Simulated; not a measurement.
Input:

LiNbSe2:
```yaml
crystal:
  lattice:
    - [3.47443, 0.00000, 0.00000]
    - [-1.73721, 3.00894, 0.00000]
    - [0.00000, 0.00000, 13.24562]
  atoms:
    - { symbol: Se, position: [0.33333, 0.66667, 0.62428] }
    - { symbol: Nb, position: [0.00000, 0.00000, 0.75000] }
    - { symbol: Se, position: [0.33333, 0.66667, 0.87572] }
    - { symbol: Li, position: [0.00000, 0.00000, 0.00000] }
    - { symbol: Se, position: [0.66667, 0.33333, 0.12428] }
    - { symbol: Nb, position: [0.00000, 0.00000, 0.25000] }
    - { symbol: Se, position: [0.66667, 0.33333, 0.37572] }
    - { symbol: Li, position: [0.00000, 0.00000, 0.50000] }
```

This is the PBE+D3(BJ)-relaxed structure.

### Question
All from PBE+D3(BJ) (plane waves, PAW), unless another level is named. Estimate the band gap.

### Answer
0.61 eV (indirect).

### Question
What about the formation energy from the elements (no fitted shifts)?

### Answer
-1.15 eV/atom.

### Question
Give the smallest direct gap on the standard path.

### Answer
1.46 eV.

### Question
And the hole effective mass with spin–orbit coupling?

### Answer
0.60, 0.60, 0.77 mₑ (principal values).

### Question
And the conduction-band minimum?

### Answer
on the K–Γ line, 45 % of the way from K (6 equivalent valleys).

### Question
And the valence-band maximum?

### Answer
at Γ.

Space group P6_3/mmc. The cell is a constructed one: a structure type filled with these elements; the Crystallography Open Database copy checked does not list it. Whether it is the stable phase at ambient conditions was not checked. The PBE+D3(BJ) relaxation kept the symmetry of its start; of distortions, only those at the zone centre were tested. The run is not spin-polarised. The references are the lowest solids computed at this level, not always the standard phases. Spin–orbit coupling is left out wherever it is not named.

Potentials: the later of the program's two PAW sets.
